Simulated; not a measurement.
TeRu: balancing the decomposition

All numbers below come from DFT PBE, scalar-relativistic, plane waves, PAW. All cells share a 420 eV cutoff and Γ-centred k meshes spaced at most about 0.3 Å⁻¹ (about 0.25 or finer for metals, 2π included). No spin polarisation.

Energies over the elements count from the elements' standard structures at the same level, with no fitted energy shifts.

All energies are static (0 K, no zero-point motion). Spin–orbit coupling, which can matter for Te, is left out. The reference form of Te is held partly by dispersion forces, which this level lacks.

A trial structure of TeRu (reached from: CdTe type (F-43m); relaxed: space group F-43m (No. 216), a = 5.892 Å) has a formation energy of 0.348 eV/atom. At its composition the lowest mixture among the elements and 1 reference phase computed alike (others may be missing) consists of these:

```json
{"phase": "Ru (solid)", "source": "element", "ΔE_f (eV/atom)": "0.000"}
{"phase": "Te2Ru (Pnnm)", "source": "Materials Project", "ΔE_f (eV/atom)": "-0.311"}
```

Problem. Write the balanced decomposition and find its energy per atom, per formula unit and per mole of formula units.

Solution. Balancing Te and Ru gives 2 TeRu → Ru + Te2Ru. The left side holds 4 atoms, and the products take 1/4 (Ru) and 3/4 (Te2Ru) of them. The mixture therefore lies at 1/4 × (0.000) + 3/4 × (-0.311) = -0.233 eV/atom. The reaction energy is -0.233 − (0.348) = -0.581 eV/atom. Times 2 atoms that is -1.162 eV per TeRu, and times 96.485 it is -112 kJ per mole of TeRu. Decomposition is downhill, so the trial structure is unstable against this mixture.
